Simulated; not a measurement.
YPt$_{3}$:
```cif
data_Pt3Y
_chemical_formula_sum 'Pt3 Y1'
_space_group_name_H-M_alt 'P 1'
_space_group_IT_number 1
_cell_length_a 4.06192
_cell_length_b 4.06192
_cell_length_c 4.06192
_cell_angle_alpha 90.000
_cell_angle_beta 90.000
_cell_angle_gamma 90.000
loop_
_space_group_symop_operation_xyz
  'x, y, z'
loop_
_atom_site_label
_atom_site_type_symbol
_atom_site_fract_x
_atom_site_fract_y
_atom_site_fract_z
_atom_site_occupancy
Pt1 Pt 0.00000 0.50000 0.50000 1
Pt2 Pt 0.50000 0.00000 0.50000 1
Pt3 Pt 0.50000 0.50000 0.00000 1
Y1 Y 0.00000 0.00000 0.00000 1
```

A property workflow with the unnamed program at the PBEsol level (PAW), all on one shared machine, so costs are rough. They are CPU times relative to one bare SCF run on the 10×10×10 mesh, and much of their spread comes from the meshes listed.

```tsv
step	k-mesh, cutoff	relative cost
first relaxation (coarse mesh)	8×8×8, 420 eV	3
final relaxation	10×10×10, 420 eV	5
SCF, bands and DOS	10×10×10 (DOS on 15×15×15), 420 eV	4
SCF and bands with spin–orbit coupling	8×8×8, 420 eV	10
elastic tensor (finite strains)	21×21×21, 420 eV	80
phonons at Γ (DFPT)	10×10×10, 420 eV	30
six volumes for the equation of state	10×10×10, 420 eV	6
```

Two routes to the bulk modulus. The equation of state gives 196 GPa at cost 6; the elastic tensor gives K_Reuss = 197 GPa at cost 80, with the shear constants besides. The equation of state is cheaper, in part as the elastic run took a denser mesh. The moduli differ by 0.4 %.

Space group Pm-3m (Cu3Au type). The workflow started from an entry of the Crystallography Open Database (COD). Whether it is the stable phase at ambient conditions was not checked. Symmetry was held in the PBEsol relaxation; of distortions, only those at the zone centre were tested. The run is not spin-polarised. As this level gives no gap, shear constants depend on the k-mesh and smearing (Fermi–Dirac, 0.1 eV here). As this level gives no gap, phonon frequencies hold no LO–TO term and depend on the k-mesh and smearing (Fermi–Dirac, 0.1 eV here). Scalar-relativistic: spin–orbit coupling is off unless named, which matters more the heavier the elements.

Potentials: the later of the program's two PAW sets.
